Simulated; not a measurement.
A starting guess for ZrO:

```xyz
6
Lattice="5.3100 0.0000 0.0000 -2.6550 4.5986 0.0000 0.0000 0.0000 3.2000" Properties=species:S:1:pos:R:3 pbc="T T T"
Zr     0.0000     0.0000     0.0000
Zr     0.0000     3.0657     1.6000
Zr     2.6550     1.5329     1.6000
O      2.0836     0.0000     0.0000
O      1.6132     2.7942     0.0000
O     -1.0418     1.8044     0.0000
```

### Question
What pressure and largest force component does DFT-PBEsol with PAW potentials find here?

### Answer
-5.1 GPa and 0.85 eV/Å.

### Question
Cell and atoms are relaxed under the start's symmetry. What changes?

### Answer
The volume shrinks by 3.3 % and the energy changes by -23 meV/atom; space group P-62m. Structure at the end of this first relaxation, on a coarse k-mesh:
```xyz
6
Lattice="5.2569 0.0000 0.0000 -2.6285 4.5526 0.0000 0.0000 0.0000 3.1565" Properties=species:S:1:pos:R:3 pbc="T T T"
Zr     0.0000     0.0000     0.0000
Zr     0.0000     3.0351     1.5782
Zr     2.6285     1.5175     1.5782
O      2.1357     0.0000     0.0000
O      1.5606     2.7030     0.0000
O     -1.0679     1.8496     0.0000
```

The start of the workflow was typed in or built on a structure type; neither database checked (COD, Materials Project) lists it. COD files the formula under space group No. 225. Its standing as an ambient phase is unchecked. Symmetry was held in the PBEsol relaxation; its stability against distortions is not shown here. The run is not spin-polarised.

Potentials: the earlier of the program's two PAW sets. The files were generated under PBE; for other functionals the program regenerates the frozen cores, and for LDA and PBEsol the local potential too.
